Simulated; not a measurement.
A plane-wave DFT run (scalar-relativistic PAW potentials unless the input names others): input and command.

```yaml
crystal:
  lattice:
    - [4.3747949987, 0.0, 0.0]
    - [0.0, 4.3747949987, 0.0]
    - [0.0, 0.0, 4.3747949987]
  atoms:
    - { symbol: Sc, position: [0.5, 0.0, 0.5] }
    - { symbol: Sc, position: [0.0, 0.5, 0.5] }
    - { symbol: Sc, position: [0.5, 0.5, 0.0] }
    - { symbol: Al, position: [0.0, -0.1371492836, 0.0] }
basis:
  ecutwfc: 420
kpoints:
  mp_grid: { grid: [12, 12, 12] }
hamiltonian:
  xc: pbesol
scf:
  occupation: { method: gaussian, width: 0.15 }
  max_iter: 50
output:
  forces: true
  eigenvalues: true
  stress: true
```

```bash
dft run input.yaml --threads 2 --pin off --max-ram 5120MiB --backend cpu --events-out ev --progress --plain --runs-dir out
```

Question: What will the program do with this input?

Answer: The program refuses it, because of a misspelt key (the key scf.occupations typed as occupation). With the key spelt rightly it is accepted.

Abridged log:
```
Error: YAML parse error: error: line 18 column 3: unknown field `occupation`, expected one of max_iter, algorithm, n_extra_bands, self_checks, convergence, lower_state_search, omitted_lower_state_checks, lower_solution_reach, mixing, occupations, eigensolver, initial_density, exx
  --> <input>:18:3
   |
16 |   xc: pbesol
17 | scf:
18 |   occupation: { method: gaussian, width: 0.15 }
   |   ^ unknown field `occupation`, expected one of max_iter, algorithm, n_extra_bands, self_checks, convergence, lower_state_search, omitted_lower_state_checks, lower_solution_reach, mixing, occupations, eigensolver, initial_density, exx
19 |   max_iter: 50
20 | output:
   |
```